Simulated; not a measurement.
SiB$_{2}$Mo$_{2}$:
```
CELL_PARAMETERS angstrom
      1.52267    -5.54193     0.00000
      1.52267     5.54193     0.00000
      0.00000     0.00000     3.11349
ATOMIC_POSITIONS crystal
  Si 0.00000 0.00000 0.00000
  Mo 0.36343 0.63657 0.50000
  Mo 0.63657 0.36343 0.50000
  B  0.20688 0.79312 0.00000
  B  0.79312 0.20688 0.00000
```

This is the PBEsol-relaxed structure.

Problem. All from DFT-PBEsol with PAW potentials, unless another level is named. Estimate the electronic character.

Solution. metallic (no gap).

Problem. What about the formation energy from the elements (no fitted shifts)?

Solution. -0.43 eV/atom.

Problem. Next, the density of states at the Fermi level?

Solution. 0.26 states/eV per atom (mean over ±0.08 eV).

Space group Cmmm. The start of the workflow was typed in or built on a structure type; neither database checked (COD, Materials Project) lists it. Its standing as an ambient phase is unchecked. The cell was relaxed with PBEsol under the symmetry of its start; its stability against distortions is not shown here. The run is not spin-polarised. The references are the lowest solids computed at this level, not always the standard phases. Scalar-relativistic: spin–orbit coupling is off unless named, which matters more the heavier the elements.

Potentials: the earlier of the program's two PAW sets. The files were generated under PBE; for other functionals the program regenerates the frozen cores, and for LDA and PBEsol the local potential too.
